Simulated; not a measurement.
Crystals of one structure type (rock salt) and one family of elements, relaxed and computed with DFT-PBEsol with PAW potentials; HSE06 gaps on those cells.

```csv
crystal,gap (eV),HSE06 gap (eV)
MgTe,0.45,1.09
BaTe,1.46,2.23
SrTe,1.57,2.37
MgSe,1.78,?
BaO,1.84,3.22
BaS,2.04,3.07
CaS,2.16,3.33
```

### Question
Fit a straight line to E_g(HSE06) against E_g and predict the withheld value.

### Answer
Least squares on the 6 shown rows: E_g(HSE06) = 1.340 × E_g + (0.426), with a scatter of 0.17. For MgSe this gives 2.81. The run itself gave 2.68, within the scatter.

Standing as an ambient phase not checked: MgTe, rock salt. All cells were relaxed under the symmetry of their starts (and spin orders); stability against distortions was not tested throughout. Scalar-relativistic: spin–orbit coupling is off unless named, which matters more the heavier the elements.

Potentials: the later of the program's two PAW sets.
